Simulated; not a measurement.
NbAs in space group P-6m2 (No. 187; Nb on 1a, As on 1f) under volume change, HSE06 in a plane-wave PAW code, shape and atoms relaxed at each volume.

```csv
V (Å³/atom),E − E(relaxed) (meV/atom),P (GPa)
15.714,87.4,19.74
16.232,36.5,11.99
16.750,8.6,5.40
17.268,0.0,-0.01
17.786,8.1,-4.88
18.304,30.7,-9.03
18.822,65.8,-12.58
```

Problem. What does a third-order Birch–Murnaghan fit give for V₀, B₀ and B′?

Solution. V₀ = 17.26 Å³/atom, B₀ = 173 GPa, B′ = 4.2.

A made-up cell: these elements were put on the sites of a structure type; neither database checked (COD, Materials Project) lists it. COD files the formula under space group No. 109, so this cell is another polymorph or a model. Its standing as an ambient phase is unchecked. Symmetry was held in the HSE06 relaxation; its stability against distortions is not shown here. The run is not spin-polarised. The hybrid run found no gap, on a coarse k-mesh.

Potentials: the later of the program's two PAW sets.
